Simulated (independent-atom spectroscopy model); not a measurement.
**Photoelectron survey of Mn₂Ga₂S₅**

Material: Mn₂Ga₂S₅, density 3.686 g/cm³ (from a DFT-relaxed cell). Simulated survey. Each area is atoms × Dirac-Hartree-Slater cross section × dipole angular factor (unpolarised light) × TPP-2M mean free path, with flat transmission and tabulated elemental binding energies, so there are no chemical shifts. The TPP-2M gap parameter is set to 0, which shortens the paths if the solid is an insulator. Listed are full shells bound by more than 14 eV, with kinetic energy above 150 eV and area above 1 % of the strongest (a doublet is listed only if both partners pass the cuts on binding and kinetic energy, and then whole if its stronger partner passes 1 %); Auger lines and the 2s levels of N, O and F are left out, and shallow levels are bands in real solids.

Conditions: photon energy 1253.6 eV, 54.7° between source and analyser.

```tsv
binding energy (eV)	assignment	relative intensity
18.7	Ga 3d	23.0
47.2	Mn 3p	25.6
82.3	Mn 3s	10.7
100.0	Ga 3p3/2	35.4
103.5	Ga 3p1/2	18.3
159.5	Ga 3s	16.9
162.5	S 2p3/2	50.4
163.6	S 2p1/2	25.7
230.9	S 2s	53.6
638.7	Mn 2p3/2	100.0
649.9	Mn 2p1/2	50.9
769.1	Mn 2s	34.1
```

Task: How do the shares of the listed intensity compare with the atomic fractions?

Result: Mn: 49.8 % of the intensity, 22.2 % of the atoms; S: 29.2 % of the intensity, 55.6 % of the atoms; Ga: 21.0 % of the intensity, 22.2 % of the atoms. Subshell cross sections and mean free paths differ from peak to peak.
